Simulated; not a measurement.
GeO$_{2}$ in space group P3_121 (No. 152; Ge on 3a, O on 6c) under volume change, PBEsol in a plane-wave PAW code, shape and atoms relaxed at each volume.

| V (Å³/atom) | E − E(relaxed) (meV/atom) | P (GPa) | gap on the k-mesh (eV) |
|---|---|---|---|
| 12.408 | (withheld) | (withheld) | (withheld) |
| 12.817 | 6.1 | 2.48 | 3.40 |
| 13.226 | (withheld) | (withheld) | (withheld) |
| 13.635 | 0.0 | 0.01 | 3.36 |
| 14.044 | 1.3 | -1.03 | 3.32 |
| 14.454 | 5.1 | -1.92 | 3.28 |
| 14.863 | 11.0 | -2.74 | 3.22 |

Question: What belongs in the gaps?

Answer: 
- 12.408, E − E(relaxed) (meV/atom): 14.3
- 12.408, P (GPa): 3.99
- 12.408, gap on the k-mesh (eV): 3.41
- 13.226, E − E(relaxed) (meV/atom): 1.4
- 13.226, P (GPa): 1.16
- 13.226, gap on the k-mesh (eV): 3.39

Question: What does a third-order Birch–Murnaghan fit give for V₀, B₀ and B′?

Answer: V₀ = 13.64 Å³/atom, B₀ = 36.4 GPa, B′ = 3.2.

Question: How does the gap respond to pressure near equilibrium?

Answer: dE_g/d ln V ≈ -1.1 eV, so dE_g/dP = −(dE_g/d ln V)/B₀ ≈ 29 meV/GPa (for the gap sampled on this mesh).

Symmetry was held in the PBEsol relaxation; of distortions, only those at the zone centre were tested. Scalar-relativistic: spin–orbit coupling is off unless named, which matters more the heavier the elements.

Potentials: the later of the program's two PAW sets.
